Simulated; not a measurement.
BaO:
```
CELL_PARAMETERS angstrom
      0.00000     2.71699     2.71699
      2.71699     0.00000     2.71699
      2.71699     2.71699     0.00000
ATOMIC_POSITIONS crystal
  Ba 0.00000 0.00000 0.00000
  O  0.50000 0.50000 0.50000
```

Tensor components refer to the Cartesian frame of this cell.

**Question.** Give the high-frequency dielectric tensor and the Born effective charge tensors of the independent atoms from DFPT, the unnamed program at the LDA level (PAW).

**Answer.** 
ε∞:
```
4.28  0.00  0.00
0.00  4.28  0.00
0.00  0.00  4.28
```
Z* of atom 1 (Ba), rows: field, columns: displacement, in e:
```
2.80  0.00  0.00
0.00  2.80  0.00
0.00  0.00  2.80
```
Z* of atom 2 (O), rows: field, columns: displacement, in e:
```
-2.80   0.00   0.00
 0.00  -2.80   0.00
 0.00   0.00  -2.80
```

Born charges measure polarisation by displacement and can exceed static charges by far.

Space group Fm-3m (rock salt). The cell was relaxed with LDA under the symmetry of its start; phonons on a q-mesh show no instability. Scalar-relativistic: spin–orbit coupling is off unless named, which matters more the heavier the elements.

Potentials: the later of the program's two PAW sets.
